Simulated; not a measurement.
In the unnamed program at the PBEsol level (PAW), Ta₂GaC in the hexagonal phase (P6_3/mmc; Ta on 4f, Ga on 2c, C on 2a) relaxes to a = 3.094 Å, c = 13.481 Å. C has 6 nearest neighbours from 2.17 Å (octahedral). Its formation energy from the elements is -0.59 eV/atom, with no fitted shifts.

Electronic character: metallic (no gap). Gap from PBEsol with spin–orbit coupling: none (metallic).

An equation-of-state fit gives a bulk modulus of 208 GPa. The relaxed-ion elastic constants in GPa are C11 = 354, C12 = 116, C13 = 159, C33 = 325, C44 = 156. The elastic constants imply a Debye temperature near 419 K. The highest mode at Γ lies at 684 cm⁻¹.

The first step of the workflow began from a Materials Project structure, measured or hypothetical; the Crystallography Open Database copy checked does not list it. Whether it is the stable phase at ambient conditions was not checked. The cell was relaxed with PBEsol under the symmetry of its start; its stability against distortions is not shown here. The run is not spin-polarised. As this level gives no gap, shear constants depend on the k-mesh and smearing (Fermi–Dirac, 0.1 eV here). As this level gives no gap, phonon frequencies hold no LO–TO term and depend on the k-mesh and smearing (Fermi–Dirac, 0.1 eV here). On the denser mesh and wider smearing of the elastic run this cell carries a stress of 0.3 GPa. The references are the lowest solids computed at this level, not always the standard phases. Scalar-relativistic: spin–orbit coupling is off unless named, which matters more the heavier the elements.

Potentials: the later of the program's two PAW sets.
